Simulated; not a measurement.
Given:

YN (rock salt, space group No. 225), a = b = c = 4.882 Å, α = β = γ = 90.00°; the cell used has 2 atoms.

This is the HSE06-relaxed structure.

Question: All from HSE06 in a plane-wave PAW code, unless another level is named. Give the band gap.

Answer: 1.08 eV (indirect).

Question: What about the smallest direct gap on the standard path?

Answer: 1.54 eV.

Question: Give the gap with spin–orbit coupling.

Answer: 1.06 eV (at the special points and the edges found without it).

Question: Predict the valence-band maximum.

Answer: at Γ.

Question: Next, the conduction-band minimum?

Answer: at X (3 equivalent valleys).

Space group Fm-3m (rock salt). Symmetry was held in the HSE06 relaxation. The run is not spin-polarised. The hybrid was solved on a coarse mesh, the path and, where they were found, the r²SCAN edge points; its band edges are the extreme levels among these. Spin–orbit coupling is left out wherever it is not named.

Potentials: the later of the program's two PAW sets.
